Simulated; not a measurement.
Data:

CaF2:
```
CaF2
1.0
    5.92867     0.00000     0.00000
    0.00000     3.56359     0.00000
    0.00000     0.00000     6.97369
Ca F
4 8
Direct
  0.24916   0.25000   0.88888
  0.75084   0.75000   0.11112
  0.25084   0.75000   0.38888
  0.74916   0.25000   0.61112
  0.47888   0.25000   0.16458
  0.52112   0.75000   0.83542
  0.02112   0.75000   0.66458
  0.97888   0.25000   0.33542
  0.64269   0.75000   0.42612
  0.35731   0.25000   0.57388
  0.85731   0.25000   0.92612
  0.14269   0.75000   0.07388
```

This is the r²SCAN-relaxed structure.

Task: All from DFT-r²SCAN with PAW potentials, unless another level is named. Give the electron effective mass.

Result: 0.56, 0.58, 0.59 mₑ (principal values).

Task: Give the HSE06 gap on the r²SCAN cell.

Result: 10.01 eV.

Task: What about the band gap?

Result: 8.72 eV (direct).

Space group Pnma. The first step of the workflow began from a Materials Project structure, measured or hypothetical; the Crystallography Open Database copy checked does not list it. It is not the phase usual at ambient conditions (space group No. 225). The r²SCAN relaxation kept the symmetry of its start; its stability against distortions is not shown here.

Potentials: the earlier of the program's two PAW sets. The files were generated under PBE; for other functionals the program regenerates the frozen cores, and for LDA and PBEsol the local potential too.
